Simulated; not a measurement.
GaN:
```xyz
2
Lattice="2.7021 0.0000 0.0000 0.0000 2.7021 0.0000 0.0000 0.0000 2.7021" Properties=species:S:1:pos:R:3 pbc="T T T"
Ga     0.0000     0.0000     0.0000
N      1.3511     1.3511     1.3511
```

This is the PBEsol-relaxed structure.

**Question.** All from plane-wave PAW PBEsol, unless another level is named. Predict the electronic character.

**Answer.** metallic (no gap).

**Question.** Predict the formation energy from the elements (no fitted shifts).

**Answer.** 1.02 eV/atom.

**Question.** And the density of states at the Fermi level?

**Answer.** 0.60 states/eV per atom (mean over ±0.08 eV).

**Question.** Predict the gap with spin–orbit coupling.

**Answer.** none (metallic).

Space group Pm-3m (CsCl type). A made-up cell: these elements were put on the sites of a structure type; neither database checked (COD, Materials Project) lists it. It is not the phase usual at ambient conditions (space group No. 186, 216). The cell was relaxed with PBEsol under the symmetry of its start. At this level the phase is dynamically unstable (imaginary phonons). The references are the lowest solids computed at this level, not always the standard phases (solids in place of the gases). Spin–orbit coupling is left out wherever it is not named.

Potentials: the later of the program's two PAW sets.
